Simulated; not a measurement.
Relaxed Cu₃N (ReO3 type, space group Pm-3m):

```
CELL_PARAMETERS angstrom
      3.82686     0.00000     0.00000
      0.00000     3.82686     0.00000
      0.00000     0.00000     3.82686
ATOMIC_POSITIONS crystal
  N  0.00000 0.00000 0.00000
  Cu 0.50000 0.00000 0.00000
  Cu 0.00000 0.00000 0.50000
  Cu 0.00000 0.50000 0.00000
```

Level of theory: PBE (plane waves to 420 eV, PAW, scalar-relativistic). k mesh 7×7×7 (Γ-centred), Fermi-Dirac smearing 0.05 eV. Cu3N is run without spin polarisation. Cu3N was relaxed with its symmetry unable to fall.

One atom of the cell was then moved (with its periodic images), all else fixed, and the forces (eV/Å) came out as:

```
atom      Fx     Fy      Fz
----  ------  -----  ------
N1    -2.498  0.000  -0.036
Cu2    3.022  0.000  -0.244
Cu3   -0.289  0.000   0.286
Cu4   -0.235  0.000  -0.006
```

### Question
Which atom was moved, and by which vector (Å)?

### Answer
Cu2, by (-0.15, 0.00, 0.14), 0.21 Å in all.

(A displaced cell: forces are minus the slopes of the energy, force constants its curvatures, and phonons follow from these.)
